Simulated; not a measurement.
# Profile along the Ni–Ge line in Ni2Ge (space group P6_3/mmc)

Ni₂Ge (space group P6_3/mmc)

```
CELL_PARAMETERS angstrom
      3.97889     0.00000     0.00000
     -1.98944     3.44582     0.00000
      0.00000     0.00000     5.03576
ATOMIC_POSITIONS crystal
  Ni 0.66667 0.33333 0.25000
  Ni 0.33333 0.66667 0.75000
  Ni 0.00000 0.00000 0.00000
  Ni 0.00000 0.00000 0.50000
  Ge 0.66667 0.33333 0.75000
  Ge 0.33333 0.66667 0.25000
```

Fields along a shortest Ni–Ge line of a (1 -1 0 0) plane (2.52 Å), from Ni to Ge, interpolated on the slice's grid (step about 0.2 Å). These are r2SCAN (plane waves to 500 eV, PAW, scalar-relativistic) values and carry that method's errors. k mesh 14×14×9. Inside the PAW spheres the values are not all-electron values, and peaks at nuclei hang on which shells count as valence. Ni2Ge is run without spin polarisation. Ni2Ge was relaxed with its symmetry unable to fall. This structure of Ni2Ge comes from the Materials Project and wasn't matched to a measured cell, so whether it has been observed is unchecked.

| distance from Ni (Å) | valence electron density (e/Å³) | electron localisation function |
|---|---|---|
| 0.00 | 60.99 | x |
| 0.25 | 34.19 | x |
| 0.50 | 7.62 | 0.35 |
| 0.76 | 1.34 | 0.21 |
| 1.01 | 0.43 | 0.20 |
| 1.26 | 0.33 | 0.36 |
| 1.51 | 0.41 | 0.36 |
| 1.76 | 0.87 | 0.30 |
| 2.02 | 4.38 | 0.08 |
| 2.27 | 27.46 | x |
| 2.52 | 57.20 | x |

x: too close to a nucleus for the ELF to mean much.

Density on the Ni–Ge line (2.52 Å) at its midpoint: 0.33 e/Å³. ELF at that point: 0.36.
